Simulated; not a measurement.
## NaFeO2-type NaCmSe2

Computed with an electronic-structure code (plane waves, PAW, 420 eV cutoff): PBE, scalar-relativistic, collinear spin, 6×6×6 k-mesh, Gaussian smearing of 0.05 eV; PAW files: the program's generated set soft_2.

```
Na Cm Se
1.0
     2.11570    1.22150    6.99893
    -2.11570    1.22150    6.99893
     0.00000   -2.44300    6.99893
Na Cm Se
1 1 2
Direct
  0.50000 0.50000 0.50000
  0.00000 0.00000 0.00000
  0.25575 0.25575 0.25575
  0.74425 0.74425 0.74425
```

The cell came from substitution into a structure type; no database entry of this phase was matched, which doesn't show that none exists.

The geometry is fixed. Moments are started on Cm in several ways. q is the propagation vector of an order in a doubled cell, in units of this cell's reciprocal vectors; doubled cells take an equivalent mesh or are counted from a ferromagnetic run in the same cell, unless said otherwise. Energies count from the first row, the state in which the cell was relaxed.

The starts:
- ferromagnetic
- no spin polarisation
- antiparallel, q = (0, 0, 1/2)
- antiparallel, q = (0, 1/2, 1/2)
- antiparallel, q = (1/2, 1/2, 1/2)

(1) Which start ends lowest?

Answer:

(1) Lowest, alike within 0.5 meV/atom: antiparallel, q = (0, 0, 1/2); antiparallel, q = (0, 1/2, 1/2).

```tsv
start	largest typed moment (μB)	ΔE (meV/atom)	gap on the mesh (eV)	P (GPa)	final spin moments (μB)
ferromagnetic	7.36	0.0	1.27	0.0	Cm 6.69
no spin polarisation	0.00	1337.9	metal	-3.5	none
antiparallel, q = (0, 0, 1/2)	7.00	-4.9	1.64	-0.1	Cm 6.66, -6.66
antiparallel, q = (0, 1/2, 1/2)	7.00	-4.8	1.68	-0.1	Cm 6.66, -6.66
antiparallel, q = (1/2, 1/2, 1/2)	7.00	-0.2	1.34	0.0	Cm 6.69, -6.69
```

The atoms aren't at rest in: no spin polarisation (forces up to 0.63 eV/Å), so relaxing would lower that row.

The row without spin polarisation prices the pairing of the open shell's electrons, not a magnetic ordering energy.

Only orders that fit these small cells were tried, so the real crystal's order may be another.

Hund's first rule gives Cm³⁺ with 7 f electrons 7 unpaired spins, a spin moment of 7 μB; the run has 6.66 μB on Cm (atomic spheres) and 7.22 f electrons on orthogonalised orbitals. The moment is close to the ion's, so in this run the shell is localised and nearly fully polarised.

Semilocal functionals without a U place occupied f levels too high and empty ones too low, so gaps that touch them come out too small. These numbers lack spin–orbit coupling. Site moments are of spin, integrated over atomic spheres.

The open shells may stand above their lowest state.

Run times: 7 of the runs behind this (inputs of 4 to 8 atoms) took 7.9 s to 5.7 min of wall time each (median 42 s), on 2 threads (processor not recorded). Among them: PBE single point (5 runs, 4 to 8 atoms), 7.9 to 67 s each; PBE fixed-volume relaxation (4 atoms), 42 s. This isn't a like-for-like benchmark. The program was a development build.
